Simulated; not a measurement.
Input file for the unnamed code:

Unnamed-code input:
```yaml
crystal:
  lattice:
    - [3.6399997966, 0.0, 0.0]
    - [-1.8199998983, 3.1523322936, 0.0]
    - [0.0, 0.0, 5.78032]
  atoms:
    - { symbol: Gd, position: [0.3333333333, 0.6666666667, 0.75], spin: 7.0 }
    - { symbol: Gd, position: [0.6666666667, 0.3333333333, 0.25], spin: 7.0 }
kpoints:
  mp_grid: { grid: [10, 10, 6] }
basis: { xc_grid: 2 }
hamiltonian:
  xc: pbesol
  pseudopotentials: { kind: paw }
magnetization: { spin_polarized: true }
scf:
  occupations: { method: gaussian, width: 0.1 }
relax:
  f_tol: 0.02
  max_steps: 150
  cell: {}
output: { eigenvalues: true, populations: true }
```

Output (shortened):

```
Relaxation: its limit of steps is 150 (relax.max_steps)
Gd: projections on atomic orbitals take those of the free atom [Kr 4d10] 4f7 5s2 5p6 5d1 6s2, of charge +0.00 (hamiltonian.pseudopotentials.projection_atoms) …
Pseudopotentials: kind: paw
Pseudopotential: Gd, paw, valence charge 18
Functional definition: PBEsol
Crystal: 2 atoms, lattice volume = 66.326 Å³
Basis set: ecut = 420 eV, 1291 PW (Γ), exchange–correlation on 50×50×80 points (8 copies of the dense FFT grid, shifted against one another)
Bands: 30, of which v1, the nominal top of the filled ones, is band 18 counted from 1 (17 counted from 0)
Symmetry: 24 space group operations
Space group: P63/mmc (ITA 194), of the structure as read, at distance tolerance 4.0e-5 Å
k-points: 56 of 600
PAW frozen core: Gd, regenerated for the run's functional, and the local potential with it
Initial density: superposition of atomic densities (chi_scale 0.1, normalization cell)
Starting moments: Σ|m| = 14 μB on 2 of 2 sites
Initial wavefunctions: pseudopotential atomic-orbital guess
Eigensolver: davidson
Functional: x = pbesol(κ = 0.804, μ = 0.12345679012345678), c = pbesol(β = 0.046)
Mixer restart at iter 1: flushing history
all-band conjugate gradients solve this SCF's bands
spin=Collinear: Kerker preconditioning applied to the charge; magnetization (m = ρ↑ − ρ↓) channel mixes plain (no charge-response kernel on spin).
the search or the solves at the SCF's close seem to have found levels that the self-consistency loop had missed (the run counts 2) …
SCF 1 converged in 13 iterations: F = -18455.916534 eV  dr2 = 1.68e-12
relax step   1: F+E_penalty+E_count = -18455.91653440 eV  Δ(F+E_penalty+E_count) = +0.000e0 eV  max|allowed force component| = 1.908e-17 eV/Å  Δτ_max = 0.0000 Å  P = -1.866 GPa  Ω = 66.326 Å³  (13 SCF iters, dr2 threshold 1.00e-7 eV, accepted)
density extrapolation: transplant  |δρ|_rms = 2.923e-1 e/Å³  SAD shift = 3.434e-2 e/Å³
Crystal: 2 atoms, lattice volume = 63.216 Å³
Basis set: ecut = 420 eV, 1225 PW (Γ), exchange–correlation on 50×50×80 points (8 copies of the dense FFT grid, shifted against one another)
Initial density: handed on by an earlier stage of this run
Starting moments: Σ|m| = 14 μB on 2 of 2 sites; this step starts from the density that it was given
Initial wavefunctions: those handed on with the density
spin=Collinear: Kerker preconditioning applied to the charge; magnetization (m = ρ↑ − ρ↓) channel mixes plain (no charge-response kernel on spin).
SCF 2 converged in 9 iterations: F = -18455.938652 eV  dr2 = 6.75e-9
relax step   2: F+E_penalty+E_count = -18455.93865241 eV  Δ(F+E_penalty+E_count) = -2.212e-2 eV  max|allowed force component| = 1.099e-17 eV/Å  Δτ_max = 0.0000 Å  P = -0.282 GPa  Ω = 63.216 Å³  energy of the carried Pulay correction = +6.868e-4 eV  (9 SCF …
density extrapolation: transplant  |δρ|_rms = 3.000e-1 e/Å³  SAD shift = 6.266e-3 e/Å³
Crystal: 2 atoms, lattice volume = 62.687 Å³
spin=Collinear: Kerker preconditioning applied to the charge; magnetization (m = ρ↑ − ρ↓) channel mixes plain (no charge-response kernel on spin).
SCF 3 converged in 7 iterations: F = -18455.939283 eV  dr2 = 1.87e-8
relax step   3: F+E_penalty+E_count = -18455.93928275 eV  Δ(F+E_penalty+E_count) = -6.303e-4 eV  max|allowed force component| = 5.435e-17 eV/Å  Δτ_max = 0.0000 Å  P = +0.009 GPa  Ω = 62.687 Å³  energy of the carried Pulay correction = +8.073e-4 eV  (7 SCF …
Crystal: 2 atoms, lattice volume = 62.687 Å³
Basis set: ecut = 420 eV, 1225 PW (Γ), exchange–correlation on 48×48×80 points (8 copies of the dense FFT grid, shifted against one another)
Initial wavefunctions: pseudopotential atomic-orbital guess (no wavefunctions were taken with the density)
spin=Collinear: Kerker preconditioning applied to the charge; magnetization (m = ρ↑ − ρ↓) channel mixes plain (no charge-response kernel on spin).
SCF 4 converged in 7 iterations: F = -18455.938608 eV  dr2 = 1.49e-12
relax step   4: F+E_penalty+E_count = -18455.93860791 eV  Δ(F+E_penalty+E_count) = +6.748e-4 eV  max|allowed force component| = 5.320e-17 eV/Å  Δτ_max = 0.0000 Å  P =  0.000 GPa  Ω = 62.687 Å³  stress off target by 2.69e-2 GPa  SCF on the basis re-selected at …
the relaxation's final electronic state is not compared with the one that a single-point calculation of its input finds at the relaxed geometry …
SCF converged after 7 iterations
Magnetization: 15.2572 μB (25.6286 up, 10.3714 down)
Absolute magnetization: 15.2572 μB (∫|ρ↑−ρ↓|, with the PAW one-centre terms)
Spin contamination: 0.0140 ħ² per cell (⟨S²⟩ above its minimum at these occupations)
Per-site moments (μB) at R_I (Å): [(7.348677464320175, 1.4491980888497136), (7.348677464320174, 1.4491980888497136)]
Free energy (F): -18455.938608 eV
Harris-Foulkes:  -18455.938608 eV  (|F-HF|=3.64e-12)
Internal energy: -18455.922043 eV  (E = F + TS)
E sigma→0 (E₀):  -18455.930326 eV
Entropy (-TS):   -0.016565 eV (-8.282 meV/atom)
Fermi energy:    12.856550 eV
--- Per-component energies (eV) ---
  E_band       = -38.432910
  E_kinetic    = 807.184640
  E_local      = -4123.990626  (includes V_loc(G=0)·N_el)
  E_nonlocal   = 584.912375
  E_hartree    = 1704.862883
  E_xc         = -462.740028
  E_vxc        = -504.159962  (∫ρ·V_xc dr)
  E_paw        = -12694.118671  (= ΣΔE_a)
  E_vpaw       = -212.105176  (= ΣTr[D̂ρ^β])
  E_aug_tail   = 0.000000  (compensation charges beyond the density's cutoff)
  E_ewald      = -4273.354958
  E_core_change = 1.322342  (= ΣΔE_core)
  E_smearing   = -0.016565  (= −TS)
  E_closure    = 0.000000  (closes the sum)
  Σ components = -18455.938608   (vs F -18455.938608, Δ=0.00e0)
--- Forces (eV/Å), atoms counted from 1 ---
  atom   1  Gd     0.00000000     0.00000000     0.00000000
  atom   2  Gd     0.00000000     0.00000000     0.00000000
  max |Σ_I F_I| component: 4.63e-18 eV/Å
--- Stress (GPa, compression-positive) ---
       -0.013489       0.000000       0.000000
        0.000000      -0.013489       0.000000
        0.000000       0.000000       0.026852
  P = ⅓ Tr σ =  0.0000 GPa ( 0.000 kbar)
  The stress holds the Pulay correction. Without it, at fixed plane waves, as pw.x and ABINIT print it: P = -0.0363 GPa
  The stress includes an estimate of the error left by incomplete SCF convergence (largest component 0.0001 GPa).
--- Band table (eV; the first three rows and the last of 112) ---
  k-point 0 ↑: bands = ["-32.2542", "-32.1671", "-10.1231", "-9.3897", "-9.3897", "-9.2658", "-9.2658", "-9.2480", "7.7210", "8.1593", "8.1762", "8.1826", "8.2389", "8.2389", "8.2415", "8.2415", "8.2650", "8.2650", "8.2701", "8.3111", "8.3111", "8.3433", …
  k-point 1 ↑: bands = ["-32.2484", "-32.1730", "-10.0688", "-9.3815", "-9.3815", "-9.3116", "-9.2742", "-9.2742", "7.9264", "8.1539", "8.1758", "8.1913", "8.2187", "8.2187", "8.2495", "8.2495", "8.2667", "8.2693", "8.2693", "8.3218", "8.3218", "8.3437", …
  k-point 2 ↑: bands = ["-32.2326", "-32.1890", "-9.9176", "-9.4811", "-9.3590", "-9.3590", "-9.2970", "-9.2970", "8.1407", "8.1608", "8.2086", "8.2086", "8.2127", "8.2265", "8.2265", "8.2555", "8.2995", "8.2995", "8.3302", "8.3302", "8.3448", "8.3478", …
  k-point 55 ↓: bands = ["-28.9854", "-28.9854", "-7.6411", "-7.6411", "-7.3675", "-7.3675", "-6.9799", "-6.9799", "12.4253", "12.4253", "12.9114", "12.9114", "13.3181", "13.3181", "13.3679", "13.3679", "13.3920", "13.3920", "13.4864", "13.4864", "13.5743", …
  band table: 30 of 30 bands, residual norms ≤ 1.0e-3 eV
--- Relaxed structure (3 steps of the walk, 3 accepted, 1 SCFs on fresh bases) ---
  F+E_penalty+E_count = -18455.93860791 eV   max|allowed force component| = 5.320e-17 eV/Å   (the final SCF, on the basis selected at the relaxed cell)
to start a new deck from the relaxed geometry:
  cell:  # Å, volume = 62.6872 Å³
    - [3.565499646091005, 0.0, 0.0]
    - [-1.7827498230455026, 3.0878132706992365, 0.0]
    - [0.0, 0.0, 5.693867208085458]
  atoms:
    - { symbol: Gd, position: [0.33333333333333326, 0.6666666666666665, 0.75] }
    - { symbol: Gd, position: [0.6666666666666665, 0.33333333333333326, 0.25] }
--- Löwdin populations: 2 sites ---
  site symbol       q [e]    m [muB]
     0     Gd     17.9678     7.6177
     1     Gd     17.9678     7.6177
  spilling = 0.001790 (of n_electrons = 36.000000)
```

Cost: about 40 core-seconds (a rough figure) on shared cores.

Space group P6_3/mmc (hcp (Mg type)). The cell was relaxed with PBEsol under the symmetry of its start. The runs shown start from the moments given; the last run of the workflow is antiferromagnetic, chosen from 5 collinear starts compared at the relaxed ferromagnetic cell (ties went to the first, and starts can fall back to one state), not a proven ground state. Textbook magnetic order: ferromagnetic. Caveat: open 4f shells can settle in a state that is not the lowest. No Hubbard U is applied. Spin–orbit coupling is left out wherever it is not named.

Potentials: the later of the program's two PAW sets.

The unnamed code is a plane-wave DFT program.
